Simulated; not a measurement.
Input file for the program:

Input:
```yaml
crystal:
  lattice:
    - [2.90453232, 0.0, 0.0]
    - [-1.45226616, 2.5153987752, 0.0]
    - [0.0, 0.0, 13.3580780466]
  atoms:
    - { symbol: Al, position: [0.6666666667, 0.3333333333, 0.25] }
    - { symbol: Al, position: [0.3333333333, 0.6666666667, 0.75] }
    - { symbol: Ru, position: [0.3333333333, 0.6666666667, 0.4049935885] }
    - { symbol: Ru, position: [0.6666666667, 0.3333333333, 0.5950064115] }
    - { symbol: Ru, position: [0.6666666667, 0.3333333333, 0.9049935885] }
    - { symbol: Ru, position: [0.3333333333, 0.6666666667, 0.0950064115] }
    - { symbol: C, position: [0.0, 0.0, 0.5] }
    - { symbol: C, position: [0.0, 0.0, 0.0] }
kpoints:
  mp_grid: { grid: [16, 16, 3] }
  band_path:
    path:
      - [[0.0, 0.0, 0.0], [0.5, 0.0, 0.0], [0.3333333333, 0.3333333333, 0.0], [0.0, 0.0, 0.0], [0.0, 0.0, 0.5], [0.5, 0.0, 0.5], [0.3333333333, 0.3333333333, 0.5], [0.0, 0.0, 0.5]]  # Γ-M-K-Γ-A-L-H-A
      - [[0.5, 0.0, 0.5], [0.5, 0.0, 0.0]]  # L-M
      - [[0.3333333333, 0.3333333333, 0.5], [0.3333333333, 0.3333333333, 0.0]]  # H-K
    npoints: 12
basis: { xc_grid: 2 }
hamiltonian:
  xc: pbe
  pseudopotentials: { kind: paw }
scf:
  n_extra_bands: 16
  convergence: { dr2_threshold: 0.0000000001 }
  occupations: { method: gaussian, width: 0.05 }
checkpoint: { write: metal.run }
output:
  forces: true
  stress: true
  eigenvalues: true
  cutoff_correction: 700 eV
  dos:
    e_range: [-15.0, 12.0]
    de: 0.05
    nscf_kmesh: { grid: [25, 25, 5] }
    projected: { site_lists: { cell: [Al, C, Ru] } }
```

Output (shortened):

```
Pseudopotential: Al, paw, valence charge 3
Pseudopotential: Ru, paw, valence charge 16
Pseudopotential: C, paw, valence charge 4
Functional definition: PBE
Crystal: 8 atoms, lattice volume = 97.595 Å³
Basis set: ecut = 420 eV, 1893 PW (Γ), exchange–correlation on 40×40×180 points (8 copies of the dense FFT grid, shifted against one another)
Bands: 55, of which v1, the nominal top of the filled ones, is band 39 counted from 1 (38 counted from 0)
Symmetry: 24 space group operations
Space group: P63/mmc (ITA 194), of the structure as read, at distance tolerance 4.6e-5 Å
k-points: 60 of 768
SCF iter   1: F=—  HF=-25091.146303 eV  |F-HF|=—  |Δ(HF+E_count)|=         —  Δρ=9.69e-3  dr2=7.88e-2  ethr=1.77e-3  ⟨swp⟩=5.5  Hψ=12301  notcnv=0  defer=109
preconditioner: auto → Kerker (q_TF=auto, 2.628 Å⁻¹)
SCF iter   2: F=—  HF=-25091.139077 eV  |F-HF|=—  |Δ(HF+E_count)|=   7.23e-3  Δρ=5.23e-3  dr2=2.34e-2  ethr=1.01e-4  ⟨swp⟩=1.1  Hψ=3845  notcnv=0  defer=256
SCF iter   3: F=—  HF=-25091.135952 eV  |F-HF|=—  |Δ(HF+E_count)|=   3.12e-3  Δρ=5.55e-4  dr2=5.45e-4  ethr=2.99e-5  ⟨swp⟩=2.0  Hψ=4221  notcnv=0  defer=256
SCF iter   4: F=—  HF=-25091.135895 eV  |F-HF|=—  |Δ(HF+E_count)|=   5.64e-5  Δρ=1.11e-4  dr2=2.64e-5  ethr=6.98e-7  ⟨swp⟩=2.0  Hψ=4293  notcnv=0  defer=256
SCF iter   5: F=—  HF=-25091.135985 eV  |F-HF|=—  |Δ(HF+E_count)|=   9.00e-5  Δρ=3.41e-5  dr2=3.78e-6  ethr=3.39e-8  ⟨swp⟩=2.1  Hψ=4238  notcnv=0  defer=256
SCF iter   6: F=—  HF=-25091.135984 eV  |F-HF|=—  |Δ(HF+E_count)|=   1.24e-6  Δρ=1.02e-5  dr2=9.05e-8  ethr=4.84e-9  ⟨swp⟩=2.1  Hψ=3664  notcnv=0  defer=256
SCF iter   7: F=—  HF=-25091.135984 eV  |F-HF|=—  |Δ(HF+E_count)|=   1.95e-8  Δρ=2.54e-6  dr2=9.48e-9  ethr=1.16e-10  ⟨swp⟩=2.3  Hψ=4673  notcnv=0  defer=256
SCF iter   8: F=—  HF=-25091.135984 eV  |F-HF|=—  |Δ(HF+E_count)|=   1.14e-9  Δρ=4.77e-7  dr2=1.19e-10  ethr=1.22e-11  ⟨swp⟩=2.1  Hψ=4172  notcnv=0  defer=256
SCF iter   9: F=-25091.135984 eV  HF=-25091.135984 eV  |F-HF|=3.64e-12  |Δ(HF+E_count)|=    0.00e0  Δρ=8.71e-8  dr2=5.98e-12  ethr=1.00e-12  ⟨swp⟩=9.6  Hψ=14187  notcnv=0
SCF 1 converged in 9 iterations: F = -25091.135984 eV  dr2 = 5.98e-12
NSCF: frozen V_eff on 111 k-points
NSCF: frozen V_eff on 195 k-points
SCF converged after 9 iterations
Free energy (F): -25091.135984 eV
Harris-Foulkes:  -25091.135984 eV  (|F-HF|=3.64e-12)
Internal energy: -25091.128445 eV  (E = F + TS)
E sigma→0 (E₀):  -25091.132214 eV
Entropy (-TS):   -0.007539 eV (-0.942 meV/atom)
Estimated correction to a cutoff of 700 eV: -0.019974 eV
Fermi energy:    17.416386 eV
--- Per-component energies (eV) ---
  E_band       = -458.153380
  E_kinetic    = 2284.498778
  E_local      = -8565.218097  (includes V_loc(G=0)·N_el)
  E_nonlocal   = 1452.166598
  E_hartree    = 3207.386460
  E_xc         = -938.704624
  E_vxc        = -1135.326228  (∫ρ·V_xc dr)
  E_paw        = -14977.593995  (= ΣΔE_a)
  E_vpaw       = -909.046511  (= ΣTr[D̂ρ^β])
  E_aug_tail   = -0.000793  (compensation charges beyond the density's cutoff)
  E_ewald      = -7553.662771
  E_smearing   = -0.007539  (= −TS)
  E_closure    =  0.000000  (closes the sum)
  Σ components = -25091.135984   (vs F -25091.135984, Δ=0.00e0)
  [band-id]    e_kinetic+e_local+e_nonlocal+2·e_hartree+e_vxc+e_vpaw+e_augmentation_tail = -458.153333   (vs E_band -458.153380, Δ=4.70e-5)
--- Forces (eV/Å), atoms counted from 1 ---
  atom   1  Al     0.00000000     0.00000000     0.00000000
  atom   2  Al     0.00000000     0.00000000     0.00000000
  atom   3  Ru     0.00000000     0.00000000    -0.00007325
  atom   4  Ru     0.00000000     0.00000000     0.00007325
  atom   5  Ru     0.00000000     0.00000000    -0.00007325
  atom   6  Ru     0.00000000     0.00000000     0.00007325
  atom   7  C      0.00000000     0.00000000     0.00000000
  atom   8  C      0.00000000     0.00000000     0.00000000
  max |Σ_I F_I| component: 4.63e-17 eV/Å
--- Stress (GPa, compression-positive) ---
        0.012716       0.000000       0.000000
        0.000000       0.012716       0.000000
        0.000000       0.000000      -0.010120
  P = ⅓ Tr σ = 0.0051 GPa (0.051 kbar)
--- Band table (eV; the first three rows and the last of 60) ---
  k-point 0: bands = ["-55.4817", "-55.4816", "-55.4617", "-55.4616", "-25.5708", "-25.5676", "-25.3727", "-25.3694", "-25.3536", "-25.3536", "-25.3535", "-25.3535", "-25.3370", "-25.3370", "-25.3370", "-25.3370", "3.9086", "3.9947", "7.9458", "8.6749", …
  k-point 1: bands = ["-55.4817", "-55.4817", "-55.4617", "-55.4617", "-25.5700", "-25.5684", "-25.3719", "-25.3702", "-25.3536", "-25.3536", "-25.3535", "-25.3535", "-25.3370", "-25.3370", "-25.3370", "-25.3370", "3.9293", "3.9724", "8.0814", "8.4215", …
  k-point 2: bands = ["-55.4798", "-55.4797", "-55.4602", "-55.4601", "-25.5675", "-25.5643", "-25.3772", "-25.3752", "-25.3641", "-25.3627", "-25.3580", "-25.3580", "-25.3514", "-25.3513", "-25.3399", "-25.3398", "3.9702", "4.0515", "8.0405", "8.7215", …
  k-point 59: bands = ["-55.4213", "-55.4213", "-55.4197", "-55.4197", "-25.6714", "-25.6713", "-25.6429", "-25.6427", "-25.6119", "-25.6118", "-25.5872", "-25.5871", "-25.3940", "-25.3931", "-25.3798", "-25.3788", "5.6756", "5.6764", "10.7269", "10.7731", …
```

Cost: very roughly 80 core-seconds on shared cores.

Space group P6_3/mmc. The start of the workflow was typed in or built on a structure type; neither database checked (COD, Materials Project) lists it. Its standing as an ambient phase is unchecked. The cell was relaxed with PBE under the symmetry of its start; its stability against distortions is not shown here. No spin polarisation was allowed. Spin–orbit coupling is left out wherever it is not named.

Potentials: the later of the program's two PAW sets.

The program is a plane-wave DFT code.
